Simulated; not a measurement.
The relaxed structure here is a generated cell of NbP: the first start was made by placing the elements on the sites of a structure type, and the end was not matched to a known phase here, so it may be hypothetical.

A relaxed structure of NbP. Space group Pm-3m (No. 221), CsCl type. These are PBEsol (plane waves to 420 eV, PAW, scalar-relativistic) values and carry that method's errors.

```xyz
2
Lattice="3.0792 0.0000 0.0000 0.0000 3.0792 0.0000 0.0000 0.0000 3.0792" Properties=species:S:1:pos:R:3 pbc="T T T"
P      1.5396     1.5396     1.5396
Nb     0.0000     0.0000     0.0000
```

For NbP, the volume per atom is 14.60 Å³ and the band gap comes out as zero (metallic). The density of states at the Fermi level is about 0.44 states/eV/atom (0.05 eV Fermi–Dirac broadening, 15×15×15 k-mesh) and the shortest distances comes out as Nb–P 2.67 Å; P–P 3.08 Å; Nb–Nb 3.08 Å. The k-mesh comes out as 15×15×15.

Band energies at high-symmetry points (eV from the Fermi level; labels of this space group; no spin-orbit coupling), from −5 eV up to 1.6 eV:

| point | energies |
|---|---|
| Γ | -3.38 -3.38 0.19 0.19 0.19 |
| X | -2.45 -2.45 -2.12 |
| M | -4.53 -4.53 -2.76 -0.20 -0.20 |
| R | – |

No spin polarisation in the result.

The run could not lose the symmetry of its start, so the end can be a saddle point.
